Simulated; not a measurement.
KZn$_{2}$BCl$_{2}$O$_{3}$:
```yaml
crystal:
  lattice:
    - [2.47408, 1.42841, 8.79517]
    - [-2.47408, 1.42841, 8.79517]
    - [0.00000, -2.85682, 8.79517]
  atoms:
    - { symbol: K, position: [0.50000, 0.50000, 0.50000] }
    - { symbol: Zn, position: [0.30563, 0.30563, 0.30563] }
    - { symbol: Zn, position: [0.69437, 0.69437, 0.69437] }
    - { symbol: B, position: [0.00000, 0.00000, 0.00000] }
    - { symbol: Cl, position: [0.22023, 0.22023, 0.22023] }
    - { symbol: Cl, position: [0.77977, 0.77977, 0.77977] }
    - { symbol: O, position: [0.72257, 0.00000, 0.27743] }
    - { symbol: O, position: [0.27743, 0.72257, 0.00000] }
    - { symbol: O, position: [0.00000, 0.27743, 0.72257] }
```

Relaxed with r²SCAN.

Task: Give charges and volumes of the independent atoms from Bader basins, plane-wave PAW r²SCAN.

Result: 

```csv
atom,Bader charge (e),Bader volume (Å³)
K1,+0.88,22.5
Zn2,+1.32,11.4
B4,+2.42,1.7
Cl5,-0.73,37.3
O7,-1.49,16.7
```

Summed over all nine atoms, these volumes fall short of the cell volume of 186.5 Å³: part of the cell is assigned to no atom.

Space group R32. The workflow started from a Materials Project entry (that database holds measured and hypothetical structures alike); the Crystallography Open Database files this formula in space group No. 155, but the cells were not matched. Its standing as an ambient phase is unchecked. Symmetry was held in the r²SCAN relaxation; whether a distortion lowers the energy is not shown.

Potentials: the later of the program's two PAW sets.
